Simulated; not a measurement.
MoCl$_{5}$:
```cif
data_Cl10Mo2
_chemical_formula_sum 'Mo2 Cl10'
_space_group_name_H-M_alt 'P-1'
_space_group_IT_number 2
_space_group_name_Hall '-P 1'
_cell_length_a 6.09960
_cell_length_b 6.60507
_cell_length_c 9.04568
_cell_angle_alpha 108.494
_cell_angle_beta 90.824
_cell_angle_gamma 115.951
loop_
_atom_site_label
_atom_site_type_symbol
_atom_site_symmetry_multiplicity
_atom_site_Wyckoff_symbol
_atom_site_fract_x
_atom_site_fract_y
_atom_site_fract_z
_atom_site_occupancy
Mo1 Mo 2 i 0.89697 0.28707 0.28365 1
Cl1 Cl 2 i 0.25064 0.69277 0.45564 1
Cl2 Cl 2 i 0.12634 0.13121 0.35679 1
Cl3 Cl 2 i 0.43554 0.07571 0.84110 1
Cl4 Cl 2 i 0.06276 0.30875 0.06360 1
Cl5 Cl 2 i 0.70157 0.50266 0.26173 1
```
The run is spin-polarised.

Relaxed at zero pressure with the unnamed program at the r²SCAN+D4 level (PAW).

Question: The volume is raised by 6 % and shape and atoms relax at that volume. What pressure results, and how do the axes share the change?

Answer: -0.5 GPa; a 2.3 %, b 2.0 %, c 1.6 %; the energy rises by 3 meV/atom.

Question: The gap sampled on the k-mesh is 0.24 eV before. And after?

Answer: 0.27 eV.

Question: Give the new structure.

Answer: 
Space group P-1 (No. 2); a = 6.2416 Å, b = 6.7402 Å, c = 9.1947 Å, α = 108.75°, β = 90.94°, γ = 115.84°

```csv
atom,site,symmetry,x,y,z
Mo,2i,1,0.8988,0.2893,0.2856
Cl,2i,1,0.2446,0.6893,0.4569
Cl,2i,1,0.1244,0.1381,0.3584
Cl,2i,1,0.4257,0.0677,0.8383
Cl,2i,1,0.0605,0.3099,0.0690
Cl,2i,1,0.7070,0.5002,0.2645
```

The phase is kept; no other phase was compared at this pressure.

The first step of the workflow began from a Materials Project structure, measured or hypothetical; the Crystallography Open Database files this formula in space group No. 2, but the cells were not matched. Its standing as an ambient phase is unchecked. Symmetry was held in the r²SCAN+D4 relaxation; its stability against distortions is not shown here. Magnetic state: ferromagnetic, chosen from 2 collinear starts compared on coarse meshes (ties went to the first, and starts can fall back to one state), not a proven ground state. Other orbital occupations within this spin state were not tried. No Hubbard U is applied. Scalar-relativistic: spin–orbit coupling is off unless named, which matters more the heavier the elements.

Potentials: the earlier of the program's two PAW sets. The files were generated under PBE; for other functionals the program regenerates the frozen cores, and for LDA and PBEsol the local potential too.
